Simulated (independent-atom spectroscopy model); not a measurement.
# NaEuW₂O₆: microprobe k-ratios

Material: NaEuW₂O₆, density 8.272 g/cm³ (from a DFT-relaxed cell). k-ratios are calculated against notional pure-element standards by Monte Carlo with 8000 tracks; absorption is included, secondary fluorescence is not, and H to Be give no line. Absorption of lines under 1 keV comes from tables that are poor there, so their k-ratios are uncertain by tens of per cent; lines near an edge of the matrix are ill-defined too.

Input settings:

```yaml
task: "epma"
elements: ["Na", "Eu", "W", "O"]
counts: [1, 1, 2, 6]
density: 8.272   # g/cm^3
beam_energy: 25.0   # keV
take_off_angle: 52.5   # deg
```

Beam 25 keV at normal incidence, take-off angle 52.5°.

| line | mass share (%) | k-ratio | k / mass fraction | escaping fraction | mean depth (nm) |
| --- | --- | --- | --- | --- | --- |
| Na Kα | 3.6 | 0.0182 | 0.51 | 0.30 | 520 |
| Eu Lα | 23.8 | 0.220 | 0.92 | 0.89 | 430 |
| W Lα | 57.6 | 0.509 | 0.88 | 0.93 | 390 |
| O Kα | 15.0 | 0.0551 | 0.37 | 0.13 | 530 |

Run: 0.86 s of CPU time on 1 thread of Intel(R) Xeon(R) Processor @ 2.60GHz (shared host), peak memory 0.87 GiB. The time includes the standards where they had not yet been cached.
